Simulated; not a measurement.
RbBr built on the zincblende prototype, relaxed with r2SCAN, was run under altered settings. All numbers are computed, without spin polarisation but where a row says otherwise.

```yaml
crystal:
  lattice:
    - [0.00000, 3.86950, 3.86950]
    - [3.86950, 0.00000, 3.86950]
    - [3.86950, 3.86950, 0.00000]
  atoms:
    - { symbol: Rb, position: [0.00000, 0.00000, 0.00000] }
    - { symbol: Br, position: [0.25000, 0.25000, 0.25000] }
```

The base run's other keys:
```yaml
kpoints:
  mp_grid: { grid: [4, 4, 4] }
hamiltonian:
  xc: pbe
scf:
  occupations: { method: fixed }
  n_extra_bands: 4
```

It takes 6 iterations with 2229 plane waves at 420 eV and 8 k points, and leaves a mean stress of +0.17 GPa. The gap over this mesh is 4.075 eV. It ran on 4 threads of Arm Neoverse V1 (shared host).

Outcomes, with energy and stress as changes against the base:
```csv
setting,outcome,ΔF (meV/atom),Δ mean stress (GPa),gap on the mesh (eV),iterations,wall time
hamiltonian.dispersion: d4,converged,-104,-0.32,4.075,6,0.59 s
scf.mixing.preconditioner: none,converged,0.0,0.00,4.075,6,0.6 s
scf.max_iter: 5,converged,0.0,0.00,4.075,4,0.67 s
"kpoints.mp_grid.grid: [5, 5, 5]",converged,0.0,0.00,4.082,6,0.63 s
scf.eigensolver.kind: dense,cut off,–,–,–,3,66 s
basis.ecutwfc: 200,"converged, warned",+499,-0.05,4.154,6,0.39 s
basis.ecutwfc: -100,refused,–,–,–,–,0.04 s
"kpoints.mp_grid.grid: [8, 8, 1]","converged, warned",+17.4,-0.13,4.025,6,1.2 s
magnetization.initial_magnetization: 6.0,refused,–,–,–,–,0.04 s
"kpoints.mp_grid.shift: [0.5, 0.5, 0.5]","converged, warned",0.0,0.00,4.308,6,0.71 s
hamiltonian.dispersion: d2,refused,–,–,–,–,0.01 s
hamiltonian.xc: pw91,refused,–,–,–,–,0.01 s
hamiltonian.xc: hse6,refused,–,–,–,–,0.01 s
```
A dash marks a value that wasn't obtained or can't be compared. «Cut off» means the job's short time limit, which needn't be the setting's fault. Stress is positive in compression. Its mean hides that meshes of lower symmetry stress the axes unequally. The base took 0.73 s.

- hamiltonian.dispersion: d4. The free energy moves by -104 meV an atom, the mean stress by -0.32 GPa and the gap on the mesh by 0.000 eV (to 4.075). A pairwise correction adds to energy, forces and stress and leaves the bands alone.
- scf.eigensolver.kind: dense. It was cut off at its time limit, after 3 iterations (the base needs 6).
- basis.ecutwfc: 200. 725 plane waves in place of 2229. The free energy moves by +499 meV an atom, the mean stress by -0.05 GPa and the gap on the mesh by +0.079 eV (to 4.154). The basis is too small: these are errors of the cutoff. Warned: cutoff below recommended.
- basis.ecutwfc: -100. The input is refused before any iteration. Error: invalid value for `basis.ecutwfc`: must be finite and > 0; got -100 eV
- kpoints.mp_grid.grid: [8, 8, 1]. The free energy moves by +17.4 meV an atom, the mean stress by -0.13 GPa (single components by up to 0.6) and the gap on the mesh by -0.050 eV (to 4.025). The mesh breaks the crystal's symmetry, so the stress, and any force that symmetry no longer fixes, lose it too. The mesh is too coarse. Warned: symmetry narrowed by mesh.
- magnetization.initial_magnetization: 6.0. The program doesn't start. Error: inconsistent input (scf.occupations.method, magnetization): a σ = 0 step fill (method: fixed, or a smearing width below the step floor) with no hard lock on the total moment puts the same N_el/2 bands in each spin channel, which gives a total moment of zero, but the starting moments sum to +6.0000 μB […]
- kpoints.mp_grid.shift: [0.5, 0.5, 0.5]. The free energy moves by 0.0 meV an atom, the mean stress by 0.00 GPa and the gap on the mesh by +0.233 eV (to 4.308). The mesh breaks the crystal's symmetry, so the stress, and any force that symmetry no longer fixes, lose it too. The gap changes mostly because other points are sampled; a mesh that misses a band edge overestimates it. Warned: symmetry narrowed by mesh.
- hamiltonian.dispersion: d2. It is rejected at once. Error: YAML parse error: line 13 column 15: hamiltonian.dispersion: `d2` is not `none`, `rvv10`, `d3bj`, `d3bjatm`, `d4` or a map `{method: …, s8: …, a1: …, a2_bohr: …}` (numbers without units, a2 in bohr) or `{method: …, functional: …}`
- hamiltonian.xc: pw91. The program doesn't start. Error: YAML parse error: line 12 column 7: hamiltonian.xc: unknown variant `pw91`, expected one of […]
- hamiltonian.xc: hse6. The program doesn't start. Error: YAML parse error: line 12 column 7: hamiltonian.xc: unknown variant `hse6`, expected one of […]

Within 1 meV an atom, 0.1 GPa and 0.005 eV of the base stay: scf.mixing.preconditioner: none; scf.max_iter: 5.

Spin-orbit coupling is left out.
